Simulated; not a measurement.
CmAl in the CuAu-type structure

Method: PBEsol, scalar-relativistic; collinear spin; PAW, 420 eV, Γ-centred 10×10×8 mesh, 0.05 eV Gaussian smearing; PAW files: the program's generated set soft_2.

```cif
data_structure
_symmetry_space_group_name_H-M 'P 1'
_symmetry_Int_Tables_number 1
_cell_length_a 3.2145
_cell_length_b 3.2145
_cell_length_c 4.3173
_cell_angle_alpha 90.000
_cell_angle_beta 90.000
_cell_angle_gamma 90.000
_cell_volume 44.61
loop_
_atom_site_label
_atom_site_type_symbol
_atom_site_fract_x
_atom_site_fract_y
_atom_site_fract_z
_atom_site_occupancy
Cm1 Cm 0.00000 0.00000 0.00000 1
Al1 Al 0.50000 0.50000 0.50000 1
```

The cell came from substitution into a structure type; no database entry of this phase was matched, which doesn't show that none exists.

Magnetic state: ferromagnetic, site spin moments Cm 6.70; Al -0.05 μB.

Cell and atoms are those of this level's equilibrium.

Path: Γ–X–M–Γ–Z–R–A–Z | X–R | M–A, with Γ = (0.000, 0.000, 0.000), X = (0.000, 0.500, 0.000), M = (0.500, 0.500, 0.000), Z = (0.000, 0.000, 0.500), R = (0.000, 0.500, 0.500), A = (0.500, 0.500, 0.500) in reciprocal vectors of the calculation's cell.

Is it a metal or an insulator, and if it has a gap, where are the band edges on this path?

A metal: bands cross the Fermi level.

Bands as a text map, energy in eV from the Fermi level (dashes), each leg drawn with the same width, + spin up, o spin down, # both:
```
  3.75 |   ++ o  +o       o           o  +   ++++   + +    ooo  +     o    
  3.50 |       o           +    + o ooo +++++  o+    o  ooo      ++ +o     
  3.25 |     +  o oo    o        +ooo  ++ ++   o     ooooo       ++      + 
  3.00 |           o     o       o   o++            #+        +++    o# o  
  2.75 |o     ++ o  o    +   oooo ++++          o     ++o+++++         o   
  2.50 | o       o#    o  + o         +        + o o ++++            +  o  
  2.25 |  o     +  #oo  #          +++o       o+  o      +          o  o+oo
  2.00 |             ooooooo      +    ooo          ++ o+          o +     
  1.75 |+  o   oo +++o oo#o  +  ++     ooooooo        o   ooooooooo   #    
  1.50 | +  ooooo#oooooo   o  ++   ooo#ooooooooo#ooooo+ ooooooooooooooooooo
  1.25 |oooooooo  ooooo#oooo#ooooooooooooo  oooooooooooooooooooo   o#oo#ooo
  1.00 |ooo  ooooo#o##oo#o oooooooooooooooooooooooooooo+ooooooooooooooooooo
  0.75 |oo#oooooo#ooo  ooooooooooooooooo####oo#    + oooooooooooo##   o +  
  0.50 |  o        + #++++o#    oooooo + o       +   ooo o  oooo+  +oo+  + 
  0.25 |oo # oooo   ++#+  + oooooo    o+  o +o o  +    +o oo   +   #      +
  0.00 |-oo-o---+o---ooo+#+oo--------------o--------o-+o--------ooooo#-----
 -0.25 |   o  ++  o # + o o#          +o+   o+  o         +++++oo  ++      
 -0.50 |   ##+     #   o o+                o #        o +     o+ oo   o    
 -0.75 |  # #o    o ooo             ++  o+         o     +   #  +  oo  o   
 -1.00 | #  ++o oo+  #   # +#   ++++     o#++ +      +      o    ++  #     
 -1.25 |#  +   o       #     ##+          oo#+o  o   o    oo+     o     o  
 -1.50 |  +   +  +      +                    o+      o           o    #  o 
 -1.75 |     # ++   #   o   +  o         o +  o#  o #+    ++     ++    o  o
 -2.00 |++         +         +            +     #  +# o         #      +o  
 -2.25 |    ++++++++++++      ++o  +++++++++++  ####     ++++++++++++++++##
 -2.50 |+++++++++++#++++++++++++++++++++#++++++++#+#+++++++++++#+++++++++++
 -2.75 |++++++#+++++    +++++++++#+++++++++++++++##++++++++++++++++      ##
 -3.00 |    ++++++#+++++++    +++++++++++++++++++   ++++++++++#+++++++++#+ 
        Γ      X      M      Γ      Z      R      A      ZX       RM      A
```

Without a U the 5f levels of Cm lie too near the Fermi level, so their share of the states there, and what hangs on it, is overstated. These numbers lack spin–orbit coupling. The run wasn't fully tested for a lower electronic state. Site moments are of spin, integrated over atomic spheres. No antiparallel order was tried.

The run behind this (2 atoms in its input, 2 SCF iterations) took 10 s of wall time on 4 threads (processor not recorded). The program was a development build.
